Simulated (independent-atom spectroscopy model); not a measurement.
**X-ray reflectivity of InSb / GaN**

Simulated: specular X-ray reflectivity by Parratt recursion with Névot-Croce roughness and Henke factors; no beam divergence or background; θ is the grazing angle of incidence, not 2θ. Photon energy 8047.8 eV; layers from the top.

```tsv
layer	density (g/cm³)	thickness (nm)	roughness of its top (nm)
InSb	5.5	5.51	0.68
GaN	6.15	substrate	0.52
```

(θ (°), log₁₀ R): (0.100, -0.03), (0.150, -0.05), (0.200, -0.07), (0.250, -0.09), (0.300, -0.15), (0.350, -0.80), (0.400, -1.51), (0.450, -1.87), (0.500, -2.08), (0.550, -2.21), (0.600, -2.33), (0.650, -2.44), (0.700, -2.56), (0.750, -2.69), (0.800, -2.83), (0.850, -2.99), (0.900, -3.17), (0.950, -3.36), (1.000, -3.57), (1.050, -3.78), (1.100, -3.99), (1.150, -4.17), (1.200, -4.30), (1.250, -4.37), (1.300, -4.41), (1.350, -4.44), (1.400, -4.47), (1.450, -4.53), (1.500, -4.60), (1.550, -4.70), (1.600, -4.82), (1.650, -4.97), (1.700, -5.14), (1.750, -5.34), (1.800, -5.57), (1.850, -5.83), (1.900, -6.09), (1.950, -6.30), (2.000, -6.39), (2.050, -6.38)

The reflectivity stays below one half from 0.35° on. Away from its ends the grid shows no minima deeper than 0.02 in log₁₀ R, and log₁₀ R is -6.4 at 2.05°.
